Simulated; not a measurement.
Input and command of a plane-wave DFT calculation:

```yaml
crystal:
  lattice:
    - [4.349357175, 0.0, 0.0]
    - [0.0, 4.349357175, 0.0]
    - [0.0, 0.0, 4.349357175]
  atoms:
    - { symbol: Bi, position: [0.0, 0.0, 0.0] }
    - { symbol: In, position: [0.0, 0.5, 0.5] }
    - { symbol: In, position: [0.5, 0.0, 0.5] }
    - { symbol: In, position: [0.5, 0.5, 0.0] }
basis:
  ecutwfc: 420
kpoints:
  mp_grid: { grid: [4, 4, 4] }
hamiltonian:
  xc: pbesol
scf:
  occupations: { method: gaussian, width: 0.1 }
output:
  forces: true
  stress: true
  eigenvalues: true
```

```bash
dft run input.yaml --threads 1 --pin off --max-ram 2560MiB --backend cpu --events-out ev --progress --plain --runs-dir out
```

Processor: Arm Neoverse V1, 1 thread, on a host shared with other jobs.

Q: Estimate time, memory and problem size.

A: About 2.1 s on 1 thread of Arm Neoverse V1 (shared host), peak memory 0.33 GiB. It solves 33 bands at 10 k points (the mesh reduced by symmetry) with about 1575 plane waves, in 6 SCF iterations.
